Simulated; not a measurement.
An input:

Input:
```yaml
crystal:
  lattice:
    - [3.9847109526, 0.0, 0.0]
    - [0.0, 3.9847109526, 0.0]
    - [0.0, 0.0, 4.2056153065]
  atoms:
    - { symbol: Ba, position: [0.5, 0.5, 0.5915575582] }
    - { symbol: Ti, position: [0.0, 0.0, 0.1087836561] }
    - { symbol: O, position: [0.0, 0.5, 0.0601018045] }
    - { symbol: O, position: [0.5, 0.0, 0.0601018045] }
    - { symbol: O, position: [0.0, 0.0, 0.5394451767] }
kpoints:
  mp_grid: { grid: [7, 7, 7] }
  band_path:
    path:
      - [[0.0, 0.0, 0.0], [0.0, 0.5, 0.0], [0.5, 0.5, 0.0], [0.0, 0.0, 0.0], [0.0, 0.0, 0.5], [0.0, 0.5, 0.5], [0.5, 0.5, 0.5], [0.0, 0.0, 0.5]]  # Γ-X-M-Γ-Z-R-A-Z
      - [[0.0, 0.5, 0.0], [0.0, 0.5, 0.5]]  # X-R
      - [[0.5, 0.5, 0.0], [0.5, 0.5, 0.5]]  # M-A
      - [VBM, CBM]
    npoints: 12
basis: { xc_grid: 2 }
hamiltonian:
  xc: pbe
  pseudopotentials: { paw: { folder: ./paw }, kind: paw }
scf:
  n_extra_bands: 10
  convergence: { dr2_threshold: 0.0000000001 }
  occupations: { method: fixed }
checkpoint: { write: static.run }
output:
  forces: true
  stress: true
  eigenvalues: true
  cutoff_correction: 700 eV
  dos:
    e_range: [-15.0, 12.0]
    de: 0.05
    nscf_kmesh: { grid: [11, 11, 10] }
    projected: { site_lists: { cell: [Ba, O, Ti] } }
```

Q: How many symmetry operations and irreducible k-points will the run report?

A: 8 operations, 40 of 343 k-points.

Q: With a cutoff of 420 eV, how many plane waves at Γ?

A: 1303.

It took very roughly 60 core-seconds on shared server cores.

Space group P4mm. The cell was relaxed with PBE under the symmetry of its start. No spin polarisation was allowed. Scalar-relativistic: spin–orbit coupling is off unless named, which matters more the heavier the elements.

Potentials: the earlier of the program's two PAW sets.

The program is a plane-wave DFT code.
